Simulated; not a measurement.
InSn$_{2}$Sb (R3m), relaxed with PBE (plane waves, PAW): a = b = 4.742 Å, c = 22.957 Å, α = β = 90.00°, γ = 120.00°.

```
Quantity        Result
--------------  ------
ΔH_f (eV/atom)    0.04
```

Task: The same phase is relaxed and computed with r²SCAN in the same code. What are the cell and these values now?

Result: a = b = 4.6848 Å, c = 22.6547 Å, α = β = 90.00°, γ = 120.00°.

- ΔH_f (eV/atom) = 0.01

Typed or built starts, not in the databases checked: InSn2Sb, R3m (In on 3a, Sb on 3a, Sn on 3a, Sn on 3a). All cells were relaxed under the symmetry of their starts (and spin orders); stability against distortions was not tested throughout. Spin–orbit coupling is left out wherever it is not named.

Potentials: the earlier of the program's two PAW sets. The files were generated under PBE; for other functionals the program regenerates the frozen cores, and for LDA and PBEsol the local potential too.

The program is a plane-wave DFT code.

Formation energies count from the lowest solids of the elements computed at the same level, not from gases.
